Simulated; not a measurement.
According to DFT-PBE with PAW potentials, BeO in the hexagonal phase (P6_3mc; Be on 2a, Be on 2b, O on 2a, O on 2b) relaxes to a = 2.709 Å, c = 8.823 Å. Be on 2a has 4 nearest neighbours from 1.66 Å (tetrahedral); Be on 2b has 4 nearest neighbours from 1.66 Å (tetrahedral); O on 2a has 4 nearest neighbours from 1.66 Å (tetrahedral); O on 2b has 4 nearest neighbours from 1.66 Å (tetrahedral). Its formation energy from the elements is -2.72 eV/atom, with no fitted shifts.

The Kohn–Sham gap is 7.42 eV (direct). The valence maximum lies at Γ and the conduction minimum at Γ. HSE06 on the same cell gives 9.28 eV. The electron mass is 0.55, 0.58, 0.58 mₑ (principal values). The hole mass is 0.38, 3.3, 3.3 mₑ (principal values).

The bulk modulus is 209 GPa. The relaxed-ion elastic constants in GPa are C11 = 428, C12 = 123, C13 = 76.4, C33 = 475, C44 = 135. The elastic constants imply a Debye temperature near 1240 K. Perturbation theory gives ε∞ = 3.10 (xx = yy), 3.13 (zz). Letting the ions move raises it to ε0 = 7.15 (xx = yy), 7.58 (zz). Born charges are Be +1.80 to +1.83, O -1.82 to -1.81 e. The phonon dispersion is stable (no imaginary branch). Without the LO–TO term the highest mode at Γ lies at 998 cm^-1. Bader charges are Be +1.73, O -1.73 e.

A made-up cell: these elements were put on the sites of a structure type. Its sites differ from those of the usual phase in this space group: another stacking or structure type. The PBE relaxation kept the symmetry of its start. The references are the lowest solids computed at this level, not always the standard phases (solids in place of the gases).

Potentials: the later of the program's two PAW sets.
